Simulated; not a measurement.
An input:

Input:
```yaml
crystal:
  lattice:
    - [3.2182389355, 0.0, 0.0]
    - [-1.6091194678, 2.7870766736, 0.0]
    - [0.0, 0.0, 5.2428086913]
  atoms:
    - { symbol: Ga, position: [0.6666666667, 0.3333333333, 0.4991185751] }
    - { symbol: Ga, position: [0.3333333333, 0.6666666667, 0.9991185751] }
    - { symbol: N, position: [0.6666666667, 0.3333333333, 0.8758814249] }
    - { symbol: N, position: [0.3333333333, 0.6666666667, 0.3758814249] }
kpoints:
  mp_grid: { grid: [10, 10, 5] }
basis: { xc_grid: 2 }
hamiltonian:
  xc: pbe
  pseudopotentials: { kind: paw }
scf:
  occupations: { method: gaussian, width: 0.01 }
relax:
  f_tol: 0.01
  max_steps: 60
  cell: { stress_tol: 0.03 }
output: { eigenvalues: true }
```

Task: How many symmetry operations and irreducible k-points will the run report?

Result: 12 operations, 42 of 500 k-points.

Task: With a cutoff of 420 eV, how many plane waves at Γ?

Result: 941.

It took very roughly 12 core-seconds on shared server cores.

Space group P6_3mc (wurtzite). The PBE relaxation kept the symmetry of its start.

Potentials: the later of the program's two PAW sets.

The program is a plane-wave DFT code.
